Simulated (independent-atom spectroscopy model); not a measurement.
Model calculation of the angle-resolved photoelectron peak ratio of a uniform film on a substrate, with effective attenuation lengths from TPP-2M inelastic mean free paths (nominal band gaps) corrected for elastic scattering by the single-scattering albedo, Dirac-Hartree-Slater cross sections, magic-angle geometry in the dipole approximation. Angles are from the surface normal. Film Ta (15.35 g/cm³) on Al₂O₃ (3.95 g/cm³), photon energy 1486.7 eV, peaks Ta 4d5/2 (film) and O 1s (substrate).

Attenuation lengths: 1.55 nm for the film peak in the film, 1.25 nm for the substrate peak in the film and 2.06 nm in the substrate.

Task: The model is R = R∞·[1 − exp(−d/(L_f cos θ))]/exp(−d/(L_s cos θ)), with L_f and L_s the lengths of the film and substrate peaks in the film, and R∞ = 1.741 the ratio of the two bulk signals. How thick is the film?

```
emission angle (°)  film/substrate ratio
                 0                 0.885
                10                 0.903
                20                 0.960
                30                  1.07
                40                  1.27
                45                  1.42
                50                  1.63
                55                  1.93
```

Result: d = 0.59 nm. At normal emission 1 − exp(−d/L_f) = 0.317 and exp(−d/L_s) = 0.623, which gives R ≈ 0.885.
